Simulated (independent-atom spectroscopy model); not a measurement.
Calculated for a thin film: kinematic factor at the mean atomic weight, Rutherford cross section in the laboratory frame with L'Ecuyer screening, area = atoms × cross section. Energy loss, isotope splitting and nuclear resonances are left out, resolution is ideal, and atoms about as light as the ion give no peak. Conditions: 2 MeV ⁴He ions, scattering angle 165°.

Problem. Which composition gives this spectrum?

```
energy (keV)  relative intensity
        1642               100.0
        1663                55.9
        1744                32.6
```

In this model the signal per atom, relative to the largest, is 0.511 for the peak at 1642, 0.571 for the peak at 1663, 1.00 for the peak at 1744.

A. Rb₃InBr₆
B. RbInBr₃
C. RbInBr₄
D. Rb₂In₃Br₆

Solution. A. Assignments: 1642 Br, 1663 Rb, 1744 In. Intensity over signal per atom gives Br 100.0/0.511 ≈ 200, Rb 55.9/0.571 ≈ 98, In 32.6/1.00 ≈ 33, in the ratio 6 : 3 : 1.
